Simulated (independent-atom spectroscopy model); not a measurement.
Calculated: specular X-ray reflectivity by Parratt recursion with Névot-Croce roughness and Henke factors; no beam divergence or background; θ is the grazing angle of incidence, not 2θ. Photon energy 10000 eV (λ = 1.2398 Å).

Problem. A film of Sn lies on SrTiO₃ (density 5.12 g/cm³, roughness 0.19 nm). What thickness, density and surface roughness give this curve?

```
θ (°)  log₁₀ R
 0.07    -0.02
 0.09    -0.02
 0.11    -0.03
 0.13    -0.03
 0.15    -0.04
 0.17    -0.05
 0.19    -0.06
 0.21    -0.07
 0.23    -0.09
 0.25    -0.12
 0.27    -0.18
 0.29    -0.39
 0.31    -0.71
 0.33    -0.91
 0.35    -1.20
 0.37    -1.24
 0.39    -1.48
 0.41    -1.56
 0.43    -1.62
 0.45    -1.90
 0.47    -1.80
 0.49    -1.98
 0.51    -2.15
 0.53    -2.03
 0.55    -2.26
 0.57    -2.36
 0.59    -2.25
 0.61    -2.47
 0.63    -2.58
 0.65    -2.44
 0.67    -2.64
 0.69    -2.78
 0.71    -2.61
 0.73    -2.77
 0.75    -2.98
 0.77    -2.79
 0.79    -2.88
 0.81    -3.15
 0.83    -2.97
 0.85    -2.98
 0.87    -3.27
 0.89    -3.17
 0.91    -3.08
 0.93    -3.35
 0.95    -3.38
 0.97    -3.20
 0.99    -3.38
 1.01    -3.57
 1.03    -3.35
 1.05    -3.42
```

Solution. The curve was made with thickness 51.7 nm, density 7.13 g/cm³ and roughness 0.22 nm. In a fit the fringe spacing fixes the thickness, the fringe contrast, and the critical angle where the film's is the higher one, the density, and the decay at high angle the roughness. Three successive clear minima on this grid, from 0.87° to 1.01°, give λ/(2Δsin θ) ≈ 51 nm without a refraction correction.
